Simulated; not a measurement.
Al2HgS4 (space group I-4)

```
CELL_PARAMETERS angstrom
     -2.78986     2.78986     5.11795
      2.78986    -2.78986     5.11795
      2.78986     2.78986    -5.11795
ATOMIC_POSITIONS crystal
  Al 0.25000 0.75000 0.50000
  Al 0.50000 0.50000 0.00000
  Hg 0.00000 0.00000 0.00000
  S  0.14473 0.59791 0.01310
  S  0.40209 0.41519 0.54683
  S  0.58481 0.13164 0.98690
  S  0.86836 0.85527 0.45317
```

The slice is a (1 0 -1) plane (indices of the conventional cell) through the point (0.250, 0.750, 0.500) (fractional), spanned by u = [101] and v = [121] in vectors of this cell: u (5.58 Å) and v (11.66 Å, at 90° to u). It covers one period; positions are fractions (u, v).

These are r2SCAN (plane waves to 500 eV, PAW, scalar-relativistic) values and carry that method's errors. k mesh 8×8×8. Near the nuclei the fields are pseudised (PAW); where an atom keeps semicore shells as valence, they peak there. Al2HgS4 was relaxed with its symmetry unable to fall. Spin-orbit coupling is left out, though Hg is heavy.

Task: Sketch the electrostatic potential energy of an electron, from the cell's mean on this plane as a map.

Result: 
```
|xxxx11447799998833xx|
|1111xxxx007788887733|
|8822xxxx003355778888|
|886600xx112244778888|
|55667777665566777766|
|22447788888855001133|
|44668888887700xxxx33|
|88888877331111001177|
|99998833xxxxxx227799|
|99997700xxxxxx007799|
|99998833xxxxxx114477|
|77888877331111xxxx00|
|33557788888822xxxx00|
|2244778888886600xx11|
|55667777665566777766|
|88550011332244778888|
|7700xxxx334466888888|
|11110011778888887733|
|xxxx22779999998833xx|
|xxxx00779999997700xx|
```
Scale: ten equal steps from -2.00 (start of '0') to 6.74 (end of '9'), in the order '0123456789'. Values: electrostatic potential energy of an electron, from the cell's mean, in eV. The map has 10 points along u (two characters each, u = 0 at the left) and 20 along v (v = 0 in the bottom row). Points within 0.9 Å of a nucleus are blanked (x), as the pseudised field means little there. Values under -2 eV are set to -2. The zero, the cell's mean, hangs on the PAW cores.
